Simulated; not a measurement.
# Relaxing ZnCd$_{2}$S$_{3}$

Computed with DFT PBE, scalar-relativistic, plane waves, PAW. Run with 420 eV cutoff, 8×8×8 k-mesh, Gaussian smearing of 0.02 eV, no spin polarisation.

What was changed: 1 of 3 Cd sites taken by Zn, cell and atoms relaxed.

Command:

```bash
dft run input.yaml --threads 1 --pin off --max-ram 2560MiB --backend cpu --events-out ev --progress --plain --runs-dir out
```

Input:

```yaml
crystal:
  lattice:
    - [0.0, 2.8825971511, -2.8825971511]
    - [-5.7651943023, 0.0, 0.0]
    - [2.8825971511, 2.8825971511, 5.7651943023]
  atoms:
    - { symbol: Zn, position: [0.3333333333, 0.3333333333, 0.6666666667] }
    - { symbol: Cd, position: [0.0, 0.0, 0.0] }
    - { symbol: Cd, position: [0.6666666667, 0.6666666667, 0.3333333333] }
    - { symbol: S, position: [0.1666666667, 0.9166666667, 0.3333333333] }
    - { symbol: S, position: [0.8333333333, 0.5833333333, 0.6666666667] }
    - { symbol: S, position: [0.5, 0.25, 0.0] }
basis:
  ecutwfc: 420
kpoints:
  mp_grid: { grid: [8, 8, 8] }
hamiltonian:
  xc: pbe
scf:
  occupations: { method: gaussian, width: 0.02 }
output:
  forces: true
  stress: true
  eigenvalues: true
relax:
  adjacent_minimum: "off"
  f_tol: 0.015
  max_steps: 60
  cell: { stress_tol: 0.15 }
```

F is the free energy. Steps run on the plane waves of an earlier cell, but the last one, and at times one on the way, on a freshly chosen basis, so a repeated geometry can differ a little in energy.

Steps:

```csv
step,F − F(1) (eV),largest force component (eV/Å),V (Å³/atom),P (GPa)
1,0.0000,1.300,23.953,0.80
2,-0.2684,0.129,24.247,-0.75
3,-0.2805,0.074,23.861,0.10
4,-0.2813,0.015,23.910,-0.01
5,-0.2813,0.015,23.910,-0.01
```

Relaxed structure:

```
CELL_PARAMETERS angstrom
0.00000 2.86903 -2.86903
-5.78345 0.00000 0.00000
2.89172 2.88844 5.75747
ATOMIC_POSITIONS crystal
Zn 0.33333 0.33278 0.66667
Cd 0.99669 0.99547 0.99338
Cd 0.66998 0.66875 0.33995
S 0.17517 0.94137 0.35034
S 0.83333 0.55394 0.66667
S 0.49149 0.25769 0.98299
```

It takes space group Imm2 (No. 44, orthorhombic). Conventional cell: a = 4.057 Å, b = 12.227 Å, c = 5.783 Å, α = 90.00°, β = 90.00°, γ = 90.00°. Zn (site symmetry mm2) is surrounded by 4 S at 2.36 to 2.40 Å. Around Cd (site symmetry m) lie 4 S at 2.55 to 2.56 Å. S (site symmetry m) is surrounded by 1 Zn at 2.36 Å and 3 Cd at 2.55 to 2.56 Å. Around S (site symmetry mm2) lie 2 Zn at 2.40 Å and 2 Cd at 2.56 Å.

The run converged. It took 100 s on 1 thread of AMD EPYC 9R45 96-Core Processor (Zen 5) (shared host), peak memory 0.71 GiB.